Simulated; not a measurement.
HfAs₄Ge₂:
```xyz
7
Lattice="3.8705 0.0000 0.0000 -1.9352 3.3519 0.0000 0.0000 0.0000 46.0000" Properties=species:S:1:pos:R:3 pbc="T T F"
As     0.0000     2.2346    17.9589
Ge     1.9352     1.1173    19.0650
As     1.9352     1.1173    21.4923
Hf     0.0000     0.0000    23.0000
As     0.0000     2.2346    24.5077
Ge     0.0000     2.2346    26.9350
As     1.9352     1.1173    28.0411
```
Free-standing layer in the xy plane with vacuum along z and no interaction between images.

Relaxed with PBE. Special points in fractions of this cell's reciprocal vectors: Γ (0.000, 0.000, 0.000); M (0.500, 0.000, 0.000); K (0.333, 0.333, 0.000).

List the band energies nearest the Fermi level at these points for the unnamed program at the PBE level (PAW).

In eV from the Fermi level; about four levels below and three above (degenerate sets whole), none deeper than 8.9 eV; points with the same levels are listed once.

```csv
k,below,above
Γ,-1.27 -1.27 -1.24 -1.16 -1.16,0.13 0.38 0.79 0.79
M,-1.78 -1.33 -0.55 -0.26,0.70 1.14 1.73
K,-3.20 -3.20 -1.80 -1.80 -1.64,1.11 1.11 1.65
```

Space group P-3m1 (MA2Z4 (octahedral core, outer Z over the far inner Z)-type). The layer was typed in or built on a layer type; whether it exists free-standing was not checked. The PBE relaxation kept the symmetry of its start; its stability against distortions is not shown here. No spin polarisation was allowed. Spin–orbit coupling is left out wherever it is not named.

Potentials: the later of the program's two PAW sets.
